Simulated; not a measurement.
Input:

Input:
```yaml
crystal:
  lattice:
    - [2.9671554796, 0.0, 0.0]
    - [-1.4835777398, 2.5696320223, 0.0]
    - [0.0, 0.0, 5.032718932]
  atoms:
    - { symbol: Ga, position: [0.0, 0.0, 0.0] }
    - { symbol: Ga, position: [0.0, 0.0, 0.5] }
    - { symbol: N, position: [0.3333333333, 0.6666666667, 0.25] }
    - { symbol: N, position: [0.6666666667, 0.3333333333, 0.75] }
kpoints:
  mp_grid: { grid: [11, 11, 6] }
hamiltonian:
  xc: r2scan
  pseudopotentials: { kind: paw }
scf:
  occupations: { method: gaussian, width: 0.01 }
relax:
  f_tol: 0.002
  max_steps: 60
  cell: { stress_tol: 0.03 }
output: { eigenvalues: true }
```

Output (shortened):

```
Pseudopotential: Ga, paw, valence charge 13
Pseudopotential: N, paw, valence charge 5
Functional definition: r2SCAN
Crystal: 4 atoms, lattice volume = 38.372 Å³
Basis set: ecut = 500 eV, 979 PW (Γ), exchange–correlation on 96×96×160 points (64 copies of the dense FFT grid, shifted against one another)
Bands: 22, of which v1, the nominal top of the filled ones, is band 18 counted from 1 (17 counted from 0)
Symmetry: 24 space group operations
Space group: P63/mmc (ITA 194), of the structure as read, at distance tolerance 3.4e-5 Å
k-points: 64 of 726
SCF iter   1: F=—  HF=-8350.186688 eV  |F-HF|=—  |Δ(HF+E_count)|=         —  Δρ=1.54e-2  dr2=3.28e-2  dr2_τ=1.65e-1  ethr=1.77e-3  ⟨swp⟩=5.5  Hψ=6083  notcnv=0
preconditioner: auto → none
SCF iter   2: F=—  HF=-8350.286957 eV  |F-HF|=—  |Δ(HF+E_count)|=   1.00e-1  Δρ=6.49e-3  dr2=1.00e-2  dr2_τ=2.32e-4  ethr=9.10e-5  ⟨swp⟩=3.0  Hψ=3470  notcnv=0
SCF iter   3: F=—  HF=-8350.287486 eV  |F-HF|=—  |Δ(HF+E_count)|=   5.28e-4  Δρ=4.07e-3  dr2=2.39e-3  dr2_τ=2.91e-4  ethr=2.78e-5  ⟨swp⟩=2.1  Hψ=2668  notcnv=0
SCF iter   4: F=—  HF=-8350.287365 eV  |F-HF|=—  |Δ(HF+E_count)|=   1.20e-4  Δρ=8.80e-4  dr2=1.99e-4  dr2_τ=6.37e-5  ethr=6.64e-6  ⟨swp⟩=2.8  Hψ=2688  notcnv=0
SCF iter   5: F=—  HF=-8350.287352 eV  |F-HF|=—  |Δ(HF+E_count)|=   1.35e-5  Δρ=1.60e-4  dr2=9.81e-6  dr2_τ=6.64e-7  ethr=5.54e-7  ⟨swp⟩=2.0  Hψ=2176  notcnv=0
SCF iter   6: F=—  HF=-8350.287347 eV  |F-HF|=—  |Δ(HF+E_count)|=   4.88e-6  Δρ=7.55e-5  dr2=2.15e-6  dr2_τ=1.61e-7  ethr=2.73e-8  ⟨swp⟩=2.0  Hψ=2448  notcnv=0
SCF iter   7: F=—  HF=-8350.287346 eV  |F-HF|=—  |Δ(HF+E_count)|=   3.73e-7  Δρ=3.00e-5  dr2=3.48e-7  dr2_τ=3.92e-9  ethr=5.99e-9  ⟨swp⟩=2.0  Hψ=1723  notcnv=0
SCF iter   8: F=-8350.287346 eV  HF=-8350.287346 eV  |F-HF|=1.20e-8  |Δ(HF+E_count)|=   6.69e-8  Δρ=6.66e-6  dr2=1.79e-8  dr2_τ=2.58e-10  ethr=2.78e-10  ⟨swp⟩=4.5  Hψ=4982  notcnv=0
SCF 1 converged in 8 iterations: F = -8350.287346 eV  dr2 = 1.79e-8
relax step   1: F+E_penalty+E_count = -8350.28734632 eV  Δ(F+E_penalty+E_count) = +0.000e0 eV  max|allowed force component| = 2.220e-16 eV/Å  Δτ_max = 0.0000 Å  P = +0.011 GPa  Ω = 38.372 Å³  (8 SCF iters, dr2 threshold 1.00e-7 eV, accepted)
Crystal: 4 atoms, lattice volume = 38.372 Å³
iter 1 solved again at ethr=1.25e-8 eV; its pass at ethr=3.10e-3 eV (dr2=4.50e-6 eV) is discarded
SCF iter   1: F=—  HF=-8350.287351 eV  |F-HF|=—  |Δ(HF+E_count)|=         —  Δρ=6.78e-6  dr2=1.87e-8  dr2_τ=2.74e-10  ethr=1.25e-8  ⟨swp⟩=3.3  Hψ=10415  notcnv=0
preconditioner: auto → none
SCF iter   2: F=—  HF=-8350.287346 eV  |F-HF|=—  |Δ(HF+E_count)|=   4.75e-6  Δρ=3.13e-6  dr2=2.41e-9  dr2_τ=9.59e-10  ethr=5.20e-11  ⟨swp⟩=2.0  Hψ=2468  notcnv=0
SCF iter   3: F=—  HF=-8350.287346 eV  |F-HF|=—  |Δ(HF+E_count)|=  5.35e-10  Δρ=9.74e-7  dr2=1.64e-10  dr2_τ=8.42e-12  ethr=6.69e-12  ⟨swp⟩=2.9  Hψ=2496  notcnv=0
SCF iter   4: F=—  HF=-8350.287346 eV  |F-HF|=—  |Δ(HF+E_count)|=  1.04e-10  Δρ=3.07e-7  dr2=1.48e-11  dr2_τ=5.21e-13  ethr=1.00e-12  ⟨swp⟩=2.0  Hψ=2502  notcnv=0
SCF iter   5: F=-8350.287346 eV  HF=-8350.287346 eV  |F-HF|=1.82e-12  |Δ(HF+E_count)|=    0.00e0  Δρ=2.86e-8  dr2=1.35e-13  dr2_τ=2.29e-14  ethr=1.00e-12  ⟨swp⟩=5.2  Hψ=6312  notcnv=0
SCF 2 converged in 5 iterations: F = -8350.287346 eV  dr2 = 1.35e-13
relax step   2: F+E_penalty+E_count = -8350.28734633 eV  Δ(F+E_penalty+E_count) = -8.329e-9 eV  max|allowed force component| = 2.220e-16 eV/Å  Δτ_max = 0.0000 Å  P = +0.011 GPa  Ω = 38.372 Å³  stress off target by 1.21e-2 GPa  SCF on the basis re-selected at …
basis re-selected at this cell: Δ(F+E_penalty+E_count) = -8.329e-9 eV, ΔP = +0.000 GPa vs the last step
the relaxation is at rest under the 24 symmetry operations that the run kept from its start: a minimum is not shown …
SCF converged after 5 iterations
Stability not checked: this state was not tested for a lower state beside it, because too few of the mixer's solves of this state at the end of the SCF gave a …
Free energy (F): -8350.287346 eV
Harris-Foulkes:  -8350.287346 eV  (|F-HF|=1.82e-12)
Internal energy: -8350.287346 eV  (E = F + TS)
E sigma→0 (E₀):  -8350.287346 eV
Fermi energy:    13.787536 eV
--- Per-component energies (eV) ---
  E_band       = 59.980079
  E_kinetic    = 495.351426
  E_local      = -3423.960305  (includes V_loc(G=0)·N_el)
  E_nonlocal   = 959.091964
  E_hartree    = 1609.229932
  E_xc         = -242.844035
  E_vxc        = -285.978222  (∫ρ·V_xc dr)
  E_paw        = -4282.171313  (= ΣΔE_a)
  E_vpaw       = -918.232876  (= ΣTr[D̂ρ^β])
  E_aug_tail   = -0.000052  (compensation charges beyond the density's cutoff)
  E_vtau       = 15.248288  (kinetic-family band-sum trace: ∫τ·v_τ [+ j·A + Jᵃ·Aᵃ] dr)
  E_ewald      = -3463.619695
  E_core_change = -1.365269  (= ΣΔE_core)
  E_smearing   =  0.000000  (= −TS)
  E_closure    =  0.000000  (closes the sum)
  Σ components = -8350.287346   (vs F -8350.287346, Δ=0.00e0)
  [band-id]    e_kinetic+e_local+e_nonlocal+2·e_hartree+e_vxc+e_vpaw+e_augmentation_tail+e_vtau = 59.980087   (vs E_band 59.980079, Δ=8.15e-6)
--- Forces (eV/Å), atoms counted from 1 ---
  atom   1  Ga     0.00000000     0.00000000     0.00000000
  atom   2  Ga     0.00000000     0.00000000     0.00000000
  atom   3  N      0.00000000     0.00000000     0.00000000
  atom   4  N      0.00000000     0.00000000     0.00000000
  max |Σ_I F_I| component: 3.70e-17 eV/Å
--- Stress (GPa, compression-positive) ---
        0.010675       0.000000       0.000000
        0.000000       0.010675       0.000000
        0.000000       0.000000       0.012081
  P = ⅓ Tr σ = 0.0111 GPa (0.111 kbar)
--- Band table (eV; the first three rows and the last of 64) ---
  k-point 0: bands = ["-5.3396", "-2.5110", "-2.3899", "-2.1698", "-2.1698", "-1.9780", "-1.9780", "-1.9427", "-1.9427", "-1.9098", "-1.7060", "-1.7060", "4.1021", "11.8066", "12.1866", "12.1866", "12.6249", "12.6249", "14.8851", "17.9445", "22.9419", "23.9729"]
  k-point 1: bands = ["-5.2106", "-2.8341", "-2.3541", "-2.1492", "-2.1492", "-1.9664", "-1.9664", "-1.9529", "-1.9529", "-1.9146", "-1.7305", "-1.7305", "4.5873", "10.9114", "12.2235", "12.2235", "12.6029", "12.6029", "15.6181", "17.9927", "22.7982", "24.0010"]
  k-point 2: bands = ["-4.8335", "-3.5209", "-2.2555", "-2.0958", "-2.0958", "-1.9905", "-1.9833", "-1.9833", "-1.9308", "-1.9308", "-1.7939", "-1.7939", "5.8221", "9.2354", "12.3188", "12.3188", "12.5378", "12.5378", "16.7898", "18.0098", "22.5945", "23.7211"]
  k-point 63: bands = ["-3.3497", "-3.3497", "-2.1101", "-2.1101", "-1.9701", "-1.9701", "-1.9392", "-1.9392", "-1.8484", "-1.8484", "0.1616", "0.1616", "5.6485", "5.6485", "7.2530", "7.2530", "11.9055", "11.9055", "18.2791", "18.2791", "19.6961", "19.6961"]
--- Relaxed structure (1 steps of the walk, 1 accepted, 1 SCFs on fresh bases) ---
  F+E_penalty+E_count = -8350.28734633 eV   max|allowed force component| = 2.220e-16 eV/Å   (the final SCF, on the basis selected at the relaxed cell)
  cell:  # Å, volume = 38.3720 Å³
    - [2.967155479593188, 0.0, 0.0]
    - [-1.483577739796594, 2.5696320223058997, 0.0]
    - [0.0, 0.0, 5.032718932]
  atoms:
    - { symbol: Ga, position: [0.0, 0.0, 0.0] }
    - { symbol: Ga, position: [0.0, 0.0, 0.5] }
    - { symbol: N, position: [0.33333333333333337, 0.6666666666666667, 0.25] }
    - { symbol: N, position: [0.6666666666666667, 0.33333333333333337, 0.75] }
```

Cost: roughly 16 core-seconds on shared cores.

Space group P6_3/mmc (NiAs type). The cell is a constructed one: a structure type filled with these elements; the Crystallography Open Database copy checked does not list it. It is not the phase usual at ambient conditions (space group No. 186, 216). The cell was relaxed with r²SCAN under the symmetry of its start; its stability against distortions is not shown here. Scalar-relativistic: spin–orbit coupling is off unless named, which matters more the heavier the elements.

Potentials: the later of the program's two PAW sets.

The program is a plane-wave DFT code.
